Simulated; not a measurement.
CdS with Cl replacing S: gradients before and after relaxing the atoms

Start: a supercell of CdS (wurtzite type, P6_3mc) built from an entry of the Crystallography Open Database (COD), with all atoms left at the host's positions.

```
Cd Cl S
1.0
     8.30000    0.00000    0.00000
    -6.22500   10.78202    0.00000
     0.00000    0.00000   13.47400
Cd Cl S
24 1 23
Direct
  0.16667 0.22222 0.00000
  0.16667 0.22222 0.50000
  0.16667 0.55556 0.00000
  0.16667 0.55556 0.50000
  0.16667 0.88889 0.00000
  0.16667 0.88889 0.50000
  0.66667 0.22222 0.00000
  0.66667 0.22222 0.50000
  0.66667 0.55556 0.00000
  0.66667 0.55556 0.50000
  0.66667 0.88889 0.00000
  0.66667 0.88889 0.50000
  0.33333 0.11111 0.25000
  0.33333 0.11111 0.75000
  0.33333 0.44444 0.25000
  0.33333 0.44444 0.75000
  0.33333 0.77778 0.25000
  0.33333 0.77778 0.75000
  0.83333 0.11111 0.25000
  0.83333 0.11111 0.75000
  0.83333 0.44444 0.25000
  0.83333 0.44444 0.75000
  0.83333 0.77778 0.25000
  0.83333 0.77778 0.75000
  0.16667 0.22222 0.18750
  0.16667 0.22222 0.68750
  0.16667 0.55556 0.18750
  0.16667 0.55556 0.68750
  0.16667 0.88889 0.18750
  0.16667 0.88889 0.68750
  0.66667 0.22222 0.18750
  0.66667 0.22222 0.68750
  0.66667 0.55556 0.18750
  0.66667 0.55556 0.68750
  0.66667 0.88889 0.18750
  0.66667 0.88889 0.68750
  0.33333 0.11111 0.43750
  0.33333 0.11111 0.93750
  0.33333 0.44444 0.43750
  0.33333 0.44444 0.93750
  0.33333 0.77778 0.43750
  0.33333 0.77778 0.93750
  0.83333 0.11111 0.43750
  0.83333 0.11111 0.93750
  0.83333 0.44444 0.43750
  0.83333 0.44444 0.93750
  0.83333 0.77778 0.43750
  0.83333 0.77778 0.93750
```

Sites (sets of like atoms) are named by element and the number of their first atom in this list.

All values are calculated (DFT, PBE, plane waves and PAW, scalar-relativistic, 420 eV cutoff, Γ-centred 3×2×2 k-points, Fermi–Dirac smearing 0.01 eV, cell charge +1), not measured.

The largest force at the start is 1.4 eV/Å. Relaxing the ions at fixed cell moves them by 0.242 Å at most (atom 1, Cd) and 0.069 Å rms.

```json
{"site": "Cd1", "atom": "1", "moved (Å)": "0.242", "first shell before": "1 Cl at 2.53 Å, 3 S at 2.54 Å", "first shell after": "3 S at 2.49 Å, 1 Cl at 2.77 Å", "V_zz before (10²¹ V/m²)": "9.61", "η before": "0.01"}
{"site": "Cd5", "atom": "5", "moved (Å)": "0.041", "first shell before": "4 S at 2.53–2.54 Å", "first shell after": "4 S at 2.52–2.54 Å", "V_zz before (10²¹ V/m²)": "0.50", "η before": "0.61"}
{"site": "Cd6", "atom": "6", "moved (Å)": "0.013", "first shell before": "4 S at 2.53–2.54 Å", "first shell after": "4 S at 2.53–2.55 Å", "V_zz before (10²¹ V/m²)": "0.95", "η before": "0.80"}
{"site": "Cd7", "atom": "7", "moved (Å)": "0.049", "first shell before": "4 S at 2.53–2.54 Å", "first shell after": "4 S at 2.51–2.55 Å", "V_zz before (10²¹ V/m²)": "-0.61", "η before": "0.73"}
{"site": "Cd13", "atom": "13", "moved (Å)": "0.206", "first shell before": "3 S at 2.53–2.54 Å, 1 Cl at 2.54 Å", "first shell after": "3 S at 2.49–2.51 Å, 1 Cl at 2.75 Å", "V_zz before (10²¹ V/m²)": "9.61", "η before": "0.18"}
{"site": "Cd15", "atom": "15", "moved (Å)": "0.225", "first shell before": "3 S at 2.53–2.54 Å, 1 Cl at 2.54 Å", "first shell after": "3 S at 2.49 Å, 1 Cl at 2.76 Å", "V_zz before (10²¹ V/m²)": "9.93", "η before": "0.10"}
{"site": "Cd17", "atom": "17", "moved (Å)": "0.018", "first shell before": "4 S at 2.53–2.54 Å", "first shell after": "4 S at 2.53–2.55 Å", "V_zz before (10²¹ V/m²)": "-1.37", "η before": "0.25"}
{"site": "Cd18", "atom": "18", "moved (Å)": "0.023", "first shell before": "4 S at 2.53–2.54 Å", "first shell after": "4 S at 2.53–2.54 Å", "V_zz before (10²¹ V/m²)": "-0.086", "η before": "0.38"}
{"site": "Cd19", "atom": "19", "moved (Å)": "0.208", "first shell before": "3 S at 2.53–2.54 Å, 1 Cl at 2.54 Å", "first shell after": "3 S at 2.49–2.51 Å, 1 Cl at 2.75 Å", "V_zz before (10²¹ V/m²)": "9.64", "η before": "0.18"}
{"site": "Cd22", "atom": "22", "moved (Å)": "0.026", "first shell before": "4 S at 2.53–2.54 Å", "first shell after": "4 S at 2.53–2.54 Å", "V_zz before (10²¹ V/m²)": "0.16", "η before": "0.03"}
{"site": "Cd24", "atom": "24", "moved (Å)": "0.024", "first shell before": "4 S at 2.53–2.54 Å", "first shell after": "4 S at 2.53–2.54 Å", "V_zz before (10²¹ V/m²)": "-0.11", "η before": "0.40"}
{"site": "Cl", "atom": "25", "moved (Å)": "0.005", "first shell before": "4 Cd at 2.53–2.54 Å", "first shell after": "4 Cd at 2.75–2.77 Å", "V_zz before (10²¹ V/m²)": "0.32", "η before": "0.21"}
{"site": "S26", "atom": "26", "moved (Å)": "0.033", "first shell before": "4 Cd at 2.53–2.54 Å", "first shell after": "4 Cd at 2.53–2.54 Å", "V_zz before (10²¹ V/m²)": "0.58", "η before": "0.18"}
{"site": "S31", "atom": "31", "moved (Å)": "0.043", "first shell before": "4 Cd at 2.53–2.54 Å", "first shell after": "4 Cd at 2.51–2.55 Å", "V_zz before (10²¹ V/m²)": "2.74", "η before": "0.17"}
{"site": "S32", "atom": "32", "moved (Å)": "0.023", "first shell before": "4 Cd at 2.53–2.54 Å", "first shell after": "4 Cd at 2.53 Å", "V_zz before (10²¹ V/m²)": "0.64", "η before": "0.39"}
{"site": "S36", "atom": "36", "moved (Å)": "0.008", "first shell before": "4 Cd at 2.53–2.54 Å", "first shell after": "4 Cd at 2.52–2.53 Å", "V_zz before (10²¹ V/m²)": "0.48", "η before": "0.65"}
```

(1) What are V_zz and η after the relaxation?

Results:

(1) 

```tsv
site	atom	V_zz after	η after	change of V_zz
Cd1	1	16.09	0.01	+6.48
Cd5	5	1.58	0.77	+1.08
Cd6	6	0.97	0.34	+0.02
Cd7	7	2.08	0.72	–
Cd13	13	15.00	0.07	+5.39
Cd15	15	15.59	0.00	+5.66
Cd17	17	-0.75	0.13	+0.62
Cd18	18	0.90	0.09	+0.99
Cd19	19	15.00	0.07	+5.36
Cd22	22	1.03	0.32	–
Cd24	24	0.90	0.11	+1.01
Cl	25	-0.46	0.71	–
S26	26	0.51	0.05	-0.07
S31	31	-1.55	0.31	–
S32	32	0.19	0.65	-0.45
S36	36	0.24	0.25	-0.24
```

The largest change of V_zz along a kept axis is on Cd1, from 9.61 to 16.09. Small gradients that grow severalfold: Cd22 (0.16 to 1.03), Cd9 (0.39 to 1.58), Cd3 (0.37 to 1.60). Where |V_zz| stays above 0.1 and the axes keep their order, η moves most on Cd6, from 0.80 to 0.34. On Cd24, Cd23 (not all in the table) V_xx and V_yy change places (or their axes turn by over 50°), so the two values of η hide a larger change. V_zz changes sign on Cd24 (same axis), Cd18 (same axis). On S31, Cd7, Cl, Cd22, S34, S46, S42, S48 (not all in the table) the largest principal value lies along another axis in the second run, so the two V_zz can't be compared directly. The table leaves out 32 of the 48 sites, with |V_zz| up to 2.20; their tensors move by 1.59 at most along any direction. The statements above cover all sites. The host's own positions weren't relaxed first, so part of the change far from the defect can be the host's relaxation.

The defect repeats with the cell of 48 atoms, so it feels its images: sites between two images don't show the values beside a lone defect, and zeros or small values of η there can come from the images' arrangement. Cd and S carry a gradient in the pure host already, so the values there aren't the defect's effect alone. A uniform background compensates the cell's charge. Without spin–orbit coupling (the program notes it for Cd) the gradients can shift by some per cent, and by up to a factor of two, as the program warns.
Before: The neighbours have not yet relaxed around the defect (largest force 1.4 eV/Å), so a real crystal will differ.

Timing: of two timed runs behind this (inputs of 48 atoms), the shorter needed 2.6 min of wall time and the longer 8.3 min, on 4 threads of Arm Neoverse V2. Launch command: `dft run input.yaml --threads 4 --pin off --max-ram 10240MiB --backend cpu --events-out ev --progress --plain --runs-dir out`. The machines were shared, and the program was a development build.
